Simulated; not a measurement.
According to PBE in a plane-wave PAW code, BPO₄ in the tetragonal phase (I-4; B on 2d, P on 2a, O on 8g) relaxes to a = 4.434 Å, c = 6.709 Å. B has 4 nearest neighbours from 1.47 Å (tetrahedral); P has 4 nearest neighbours from 1.55 Å (tetrahedral); O has 2 nearest neighbours from 1.47 Å (bent). Against the elements it lies at -2.27 eV/atom, with no fitted shifts.

It is gapped at this level: 7.25 eV (indirect). The valence maximum lies at M and the conduction minimum at Γ.

The workflow started from a Materials Project entry (that database holds measured and hypothetical structures alike); the Crystallography Open Database files this formula in space group No. 82, but the cells were not matched. Whether it is the stable phase at ambient conditions was not checked. The cell was relaxed with PBE under the symmetry of its start; whether a distortion lowers the energy is not shown. The references are the lowest solids computed at this level, not always the standard phases (solids in place of the gases).

Potentials: the earlier of the program's two PAW sets.
